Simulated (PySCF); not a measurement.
A molecule has these computed properties:

* **dipole moment (PBE/def2-TZVPD, PySCF; gas phase, geometry PBE0-D3(BJ)/def2-TZVP)**: 1.21 D
* **mean static polarisability (M06-2X/def2-TZVPD, PySCF; gas phase, geometry PBE0-D3(BJ)/def2-TZVP)**: 16.5 bohr³
* **dipole moment (r2SCAN/def2-TZVPD, PySCF; gas phase, geometry B3LYP-D3(BJ)/def2-TZVP)**: 1.33 D
* **mean static polarisability (r2SCAN/def2-TZVPD, PySCF; gas phase, geometry B3LYP-D3(BJ)/def2-TZVP)**: 17.2 bohr³
* **dipole moment (M06-2X/def2-TZVPD, PySCF; gas phase, geometry PBE0-D3(BJ)/def2-TZVP)**: 1.42 D
* **mean static polarisability (PBE/def2-TZVPD, PySCF; gas phase, geometry PBE0-D3(BJ)/def2-TZVP)**: 18.2 bohr³
* **dipole moment (ωB97X/def2-TZVPD, PySCF; gas phase, geometry B3LYP-D3(BJ)/def2-TZVP)**: 1.40 D
* **mean static polarisability (ωB97X/def2-TZVPD, PySCF; gas phase, geometry B3LYP-D3(BJ)/def2-TZVP)**: 17.0 bohr³

### Question
Identify it.
A) FSr (SMILES [F][Sr], multiplicity 2)
B) CHF2 (SMILES F[CH]F, multiplicity 2)
C) F2Sc (SMILES [F][Sc][F], multiplicity 2)
D) BeBrF (SMILES [F][Be][Br])

### Answer
B, CHF2 (SMILES F[CH]F, multiplicity 2). The others differ: F2Sc (SMILES [F][Sc][F], multiplicity 2) has mean static polarisability 90.7 bohr³ (PBE/def2-TZVPD, PySCF; gas phase, geometry PBE-D3(BJ)/def2-TZVP) and dipole moment 2.96 D (PBE/def2-TZVPD, PySCF; gas phase, geometry PBE-D3(BJ)/def2-TZVP); FSr (SMILES [F][Sr], multiplicity 2) has mean static polarisability 174 bohr³ (PBE/def2-TZVPD, PySCF; gas phase, geometry B3LYP-D3(BJ)/def2-TZVPD) and dipole moment 3.49 D (PBE/def2-TZVPD, PySCF; gas phase, geometry B3LYP-D3(BJ)/def2-TZVPD); BeBrF (SMILES [F][Be][Br]) has dipole moment 0.29 D (r2SCAN/def2-TZVPD, PySCF; gas phase, geometry PBE0-D3(BJ)/def2-TZVP) and mean static polarisability 35.2 bohr³ (r2SCAN/def2-TZVPD, PySCF; gas phase, geometry PBE0-D3(BJ)/def2-TZVP).
